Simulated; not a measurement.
Q: Formation energy from PBEsol minus that from r²SCAN (eV/atom), each on its own relaxed cell (plane waves, PAW; no spin–orbit coupling, no Hubbard U), over 133 phases of the class «intermetallics»: what sign and size do you expect?

A: Mean 0.03 eV/atom, median 0.03 eV/atom, mean absolute 0.07 eV/atom; eight in ten lie between -0.05 and 0.12 eV/atom, and 69 % are above zero.

Some cases that may be named, with their rank among the 133 from the lowest: TiFe, CsCl type -0.24 eV/atom (rank 1); CoSn2, I4/mcm (Co on 4a, Sn on 8h) -0.24 eV/atom (rank 2); BiRh, NiAs type 0.03 eV/atom (rank 66); ScAl, CsCl type 0.03 eV/atom (rank 67); MnRh, CsCl type 0.38 eV/atom (rank 132); MnNi, CsCl type 0.39 eV/atom (rank 133).

The phases are those computed here (of each formula those with measured values and the lowest at some level), not a balanced benchmark, and neither functional is the truth. Pairs that end in unlike spin orders or unlike minima (c/a over 6 % apart, 30 % for weakly bound crystals), magnets with 4f shells, solids of gases and phases set aside for tests are left out.

18 of the phases carry moments, in the orders computed and without U.

Spin orders computed, not proven ground states: MnRh, CsCl type with PBEsol ferromagnetic; MnRh, CsCl type with r²SCAN ferromagnetic; MnNi, CsCl type with PBEsol ferromagnetic; MnNi, CsCl type with r²SCAN ferromagnetic. Standing as an ambient phase not checked: TiFe, CsCl type; CoSn2, I4/mcm (Co on 4a, Sn on 8h); ScAl, CsCl type; BiRh, NiAs type; MnRh, CsCl type; MnNi, CsCl type. Began spin-polarised and lost the moments: TiFe, CsCl type with r²SCAN. All cells were relaxed under the symmetry of their starts (and spin orders); stability against distortions was not tested throughout. Named crystals with no word on spin ran without spin polarisation. Scalar-relativistic: spin–orbit coupling is off unless named, which matters more the heavier the elements.

Potentials: the later of the program's two PAW sets.

The program is a plane-wave DFT code.

Formation energies count from the lowest solids of the elements computed at the same level, not from gases.

The manganese reference at this level is a Cmcm phase, not α-Mn.
